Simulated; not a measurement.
Input file for the unnamed code:

Unnamed-code input:
```yaml
crystal:
  lattice:
    - [4.0983206592, 0.0, 0.0]
    - [0.0, 4.0983206592, 0.0]
    - [0.0, 0.0, 4.0983206592]
  atoms:
    - { symbol: La, position: [0.0, 0.0, 0.0] }
    - { symbol: B, position: [0.1999094743, 0.5, 0.5] }
    - { symbol: B, position: [0.5, 0.1999094743, 0.5] }
    - { symbol: B, position: [0.8000905257, 0.5, 0.5] }
    - { symbol: B, position: [0.5, 0.8000905257, 0.5] }
    - { symbol: B, position: [0.5, 0.5, 0.1999094743] }
    - { symbol: B, position: [0.5, 0.5, 0.8000905257] }
kpoints:
  mp_grid: { grid: [10, 10, 10] }
  band_path:
    path:
      - [[0.0, 0.0, 0.0], [0.0, 0.5, 0.0], [0.5, 0.5, 0.0], [0.0, 0.0, 0.0], [0.5, 0.5, 0.5], [0.0, 0.5, 0.0]]  # Γ-X-M-Γ-R-X
      - [[0.5, 0.5, 0.5], [0.5, 0.5, 0.0]]  # R-M
    npoints: 18
basis: { xc_grid: 2 }
hamiltonian:
  xc: lda
  pseudopotentials: { kind: paw }
scf:
  n_extra_bands: 14
  convergence: { dr2_threshold: 0.0000000001 }
  occupations: { method: gaussian, width: 0.05 }
checkpoint: { write: metal.run }
output:
  forces: true
  stress: true
  eigenvalues: true
  cutoff_correction: 700 eV
  dos:
    e_range: [-15.0, 12.0]
    de: 0.05
    nscf_kmesh: { grid: [15, 15, 15] }
    projected: { site_lists: { cell: [B, La] } }
```

Output (shortened):

```
La: projections on atomic orbitals take those of the free atom [Kr 4d10] 4f0 5s2 5p6 5d1 6s2, of charge +0.00 (hamiltonian.pseudopotentials.projection_atoms) …
Pseudopotentials: kind: paw
Pseudopotential: La, paw, valence charge 11
Pseudopotential: B, paw, valence charge 3
Functional definition: SPW92
Crystal: 7 atoms, lattice volume = 68.836 Å³
Basis set: ecut = 420 eV, 1357 PW (Γ), exchange–correlation on 60×60×60 points (8 copies of the dense FFT grid, shifted against one another)
Bands: 29, of which v1, the nominal top of the filled ones, is band 15 counted from 1 (14 counted from 0)
Symmetry: 48 space group operations
Space group: Pm-3m (ITA 221), of the structure as read, at distance tolerance 4.1e-5 Å
k-points: 56 of 1000
PAW frozen core: La, regenerated for the run's functional, and the local potential with it
PAW frozen core: B, regenerated for the run's functional, and the local potential with it
Initial wavefunctions: pseudopotential atomic-orbital guess
Eigensolver: davidson
Functional: x = slater, c = lda
SCF iter   1: F=—  HF=-6978.784194 eV  |F-HF|=—  |Δ(HF+E_count)|=         —  Δρ=4.25e-3  dr2=9.67e-3  ethr=1.77e-3  ⟨swp⟩=5.8  Hψ=7428  notcnv=0  defer=41
all-band conjugate gradients solve this SCF's bands
preconditioner: auto → Resta (q_TF=auto, 2.362 Å⁻¹)
SCF iter   2: F=—  HF=-6978.781633 eV  |F-HF|=—  |Δ(HF+E_count)|=   2.56e-3  Δρ=2.41e-3  dr2=2.78e-3  ethr=3.34e-5  ⟨swp⟩=2.0  Hψ=2242  notcnv=0  defer=82
SCF iter   3: F=—  HF=-6978.780837 eV  |F-HF|=—  |Δ(HF+E_count)|=   7.96e-4  Δρ=2.53e-4  dr2=5.44e-5  ethr=9.58e-6  ⟨swp⟩=2.6  Hψ=2320  notcnv=0  defer=82
SCF iter   4: F=—  HF=-6978.780830 eV  |F-HF|=—  |Δ(HF+E_count)|=   7.03e-6  Δρ=7.63e-5  dr2=2.93e-6  ethr=1.87e-7  ⟨swp⟩=2.5  Hψ=1713  notcnv=0  defer=82
SCF iter   5: F=—  HF=-6978.780831 eV  |F-HF|=—  |Δ(HF+E_count)|=   7.52e-7  Δρ=1.75e-5  dr2=1.49e-7  ethr=1.01e-8  ⟨swp⟩=2.1  Hψ=1887  notcnv=0  defer=82
SCF iter   6: F=—  HF=-6978.780831 eV  |F-HF|=—  |Δ(HF+E_count)|=   3.12e-8  Δρ=3.16e-6  dr2=6.17e-9  ethr=5.13e-10  ⟨swp⟩=1.8  Hψ=1588  notcnv=0  defer=82
SCF iter   7: F=-6978.780831 eV  HF=-6978.780831 eV  |F-HF|=1.00e-11  |Δ(HF+E_count)|=  2.13e-10  Δρ=2.71e-7  dr2=3.92e-11  ethr=1.00e-12  ⟨swp⟩=8.5  Hψ=8852  notcnv=0
SCF 1 converged in 7 iterations: F = -6978.780831 eV  dr2 = 3.92e-11
NSCF: frozen V_eff on 110 k-points
NSCF: frozen V_eff on 120 k-points
SCF converged after 7 iterations
Free energy (F): -6978.780831 eV
Harris-Foulkes:  -6978.780831 eV  (|F-HF|=1.00e-11)
Internal energy: -6978.779376 eV  (E = F + TS)
E sigma→0 (E₀):  -6978.780104 eV
Entropy (-TS):   -0.001454 eV (-0.208 meV/atom)
Estimated correction to a cutoff of 700 eV: -0.012723 eV
Fermi energy:    12.380513 eV
--- Per-component energies (eV) ---
  E_band       = 56.498611
  E_kinetic    = 500.378154
  E_local      = -378.333771  (includes V_loc(G=0)·N_el)
  E_nonlocal   = 173.896686
  E_hartree    = 115.689647
  E_xc         = -335.459898
  E_vxc        = -382.489274  (∫ρ·V_xc dr)
  E_paw        = -5681.714402  (= ΣΔE_a)
  E_vpaw       = -88.332405  (= ΣTr[D̂ρ^β])
  E_aug_tail   = -0.000018  (compensation charges beyond the density's cutoff)
  E_ewald      = -1373.833497
  E_core_change = 0.597722  (= ΣΔE_core)
  E_smearing   = -0.001454  (= −TS)
  E_closure    = 0.000000  (closes the sum)
  Σ components = -6978.780831   (vs F -6978.780831, Δ=0.00e0)
  [band-id]    e_kinetic+e_local+e_nonlocal+2·e_hartree+e_vxc+e_vpaw+e_augmentation_tail = 56.498667   (vs E_band 56.498611, Δ=5.64e-5)
--- Forces (eV/Å), atoms counted from 1 ---
  atom   1  La     0.00000000     0.00000000     0.00000000
  atom   2  B      0.00064858     0.00000000     0.00000000
  atom   3  B      0.00000000     0.00064858     0.00000000
  atom   4  B     -0.00064858     0.00000000     0.00000000
  atom   5  B      0.00000000    -0.00064858     0.00000000
  atom   6  B      0.00000000     0.00000000     0.00064858
  atom   7  B      0.00000000     0.00000000    -0.00064858
  max |Σ_I F_I| component: 7.01e-18 eV/Å
--- Stress (GPa, compression-positive) ---
       -0.005791       0.000000       0.000000
        0.000000      -0.005791       0.000000
        0.000000       0.000000      -0.005791
  P = ⅓ Tr σ = -0.0058 GPa (-0.058 kbar)
  The stress holds the Pulay correction. Without it, at fixed plane waves, as pw.x and ABINIT print it: P = -0.2876 GPa
  The stress includes an estimate of the error left by incomplete SCF convergence (largest component -0.0001 GPa).
--- Band table (eV; the first three rows and the last of 56) ---
  k-point 0: bands = ["-20.5066", "-4.2198", "-4.2198", "-4.2198", "-3.2444", "4.3303", "4.8727", "4.8727", "4.8727", "5.4802", "5.4802", "10.4924", "10.4924", "10.4924", "12.5797", "12.5797", "12.5797", "13.9903", "13.9903", "14.2542", "14.4529", "14.4529", "14.4529", "15.6568", "15.6568", "15.6568", "16.8286", "16.8286", "16.8286"]
  k-point 1: bands = ["-20.5037", "-4.3660", "-4.2105", "-4.2105", "-3.0980", "3.8036", "4.8622", "4.8622", "4.9196", "5.5238", "6.1136", "10.1936", "10.1936", "10.5252", "12.0917", "12.9201", "12.9201", "14.0007", "14.2308", "14.2681", "14.4654", "14.4654", "14.5523", "15.6524", "15.6524", "15.9956", "16.6472", "16.6472", "16.6689"]
  k-point 2: bands = ["-20.4962", "-4.6490", "-4.1858", "-4.1858", "-2.8062", "3.0281", "4.8316", "4.8316", "5.1127", "5.6461", "7.1146", "9.6720", "9.6720", "10.6145", "11.2680", "13.4844", "13.4844", "14.0035", "14.3139", "14.4324", "14.5027", "14.5027", "14.8547", "15.3729", "15.3729", "16.2598", "16.7893", "16.7893", "16.8763"]
  k-point 55: bands = ["-20.4197", "-4.5488", "-4.5488", "-4.5488", "-2.4291", "2.3622", "2.3622", "2.3622", "7.6939", "7.6939", "7.6939", "9.9769", "9.9769", "9.9769", "13.8699", "14.1767", "14.1767", "14.1767", "14.1931", "14.1931", "14.1931", "16.9919", "16.9919", "17.2007", "17.2007", "17.2007", "17.6800", "17.9693", "19.2472"]
  band table: 29 of 29 bands, residual norms ≤ 1.0e-3 eV
```

Cost: around 26 core-seconds (rough) on shared cores.

Symmetry was held in the LDA relaxation; of distortions, only those at the zone centre were tested. Scalar-relativistic: spin–orbit coupling is off unless named, which matters more the heavier the elements.

Potentials: the later of the program's two PAW sets.

The unnamed code is a plane-wave DFT program.
